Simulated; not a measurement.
CuI (zinc blende, F-43m) under volume change, the unnamed program at the r²SCAN level (PAW), scaled uniformly.

```csv
V (Å³/atom),E − E(relaxed) (meV/atom),P (GPa),gap on the k-mesh (eV)
24.852,36.7,5.27,1.97
25.672,15.3,3.18,1.86
26.491,3.6,1.44,1.76
27.310,0.0,0.00,1.67
28.130,3.2,-1.20,1.58
28.949,11.9,-2.19,1.51
29.768,25.3,-3.02,1.43
```

Q: What does a third-order Birch–Murnaghan fit give for V₀, B₀ and B′?

A: V₀ = 27.31 Å³/atom, B₀ = 43.8 GPa, B′ = 5.2.

Q: How does the gap respond to pressure near equilibrium?

A: dE_g/d ln V ≈ -3.0 eV, so dE_g/dP = −(dE_g/d ln V)/B₀ ≈ 68 meV/GPa (for the gap sampled on this mesh).

The r²SCAN relaxation kept the symmetry of its start; phonons on a q-mesh show no instability. The run is not spin-polarised. Spin–orbit coupling is left out wherever it is not named.

Potentials: the later of the program's two PAW sets.
